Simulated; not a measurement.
Task: Free-standing sheets of NiSb2Se4, MnBi2Te4-type layer and SrTi2O5, perovskite (001) sheet AB2X5 layer are relaxed with plane-wave PAW r²SCAN+D4. Aligned at the vacuum level, what band offsets and what type of junction result?

Result: NiSb2Se4: VBM -4.86, CBM -4.35 eV; SrTi2O5: VBM -5.17, CBM -3.62 eV. Valence offset 0.31 eV (NiSb2Se4 higher), conduction offset 0.73 eV (NiSb2Se4 lower): type I (straddling).

Natural alignment of Kohn–Sham levels: no interface dipole, strain or quasiparticle shift.

Spin orders computed, not proven ground states: NiSb2Se4, MnBi2Te4-type layer ferromagnetic. All cells were relaxed under the symmetry of their starts (and spin orders); stability against distortions was not tested throughout. Rows with no word on spin ran without spin polarisation. Scalar-relativistic: spin–orbit coupling is off unless named, which matters more the heavier the elements. Constructed layers (a layer type filled with these elements): NiSb2Se4, MnBi2Te4-type layer; SrTi2O5, perovskite (001) sheet AB2X5 layer.

Potentials: the later of the program's two PAW sets.

Edges and masses are those of Kohn–Sham bands, whose gap is no quasiparticle gap.
